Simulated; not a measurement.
Relaxed-ion elastic tensor of InP (wurtzite, space group No. 186) in GPa (Voigt order), PBEsol (plane waves, PAW); density 4.77 g/cm³, 25.37 Å³ per atom.

```
 113  48.9  36.8   0.0   0.0   0.0
48.9   113  36.8   0.0   0.0   0.0
36.8  36.8   130   0.0   0.0   0.0
 0.0   0.0   0.0  26.3   0.0   0.0
 0.0   0.0   0.0   0.0  26.3   0.0
 0.0   0.0   0.0   0.0   0.0  31.8
```

Question: Is the crystal mechanically stable?

Answer: Yes: the smallest eigenvalue of C is 26.3 GPa.

Question: Work out the Voigt, Reuss and Hill averages.

Answer: K_V = 66.7, K_R = 66.6, K_H = 66.7; G_V = 32.4, G_R = 31.1, G_H = 31.8 GPa.

Question: Give Young's modulus, Poisson's ratio, Pugh's ratio and the universal anisotropy index.

Answer: E = 9KG/(3K + G) = 82.2 GPa; ν = 0.29; K/G = 2.10 (ductile by the Pugh limit of 1.75); A_U = 5G_V/G_R + K_V/K_R − 6 = 0.21.

Question: Estimate the sound speeds and the Debye temperature.

Answer: v_l = √((K + 4G/3)/ρ) = 4780 m/s, v_t = √(G/ρ) = 2580 m/s, mean 2880 m/s; Θ = (h/k)(3n/4πV)^(1/3) v_m = 292 K.

Question: Solve the Christoffel equation for the three sound speeds along x, y, z.

Answer: Eigenvalues of C_ijkl n_j n_l equal ρv² (piezoelectric stiffening left out). In km/s, slowest first: x 2.35, 2.58, 4.86; y 2.35, 2.58, 4.86; z 2.35, 2.35, 5.22.

Question: How much does each axis shrink under pressure?

Answer: Linear compressibilities β_i = Σ_j S_ij (j = 1 to 3): x 5.1, y 5.1, z 4.8 per TPa.

Space group P6_3mc (wurtzite). The workflow started from a Materials Project entry (that database holds measured and hypothetical structures alike); the Crystallography Open Database copy checked does not list it. It is not the phase usual at ambient conditions (space group No. 216). Symmetry was held in the PBEsol relaxation; whether a distortion lowers the energy is not shown.

Potentials: the later of the program's two PAW sets.
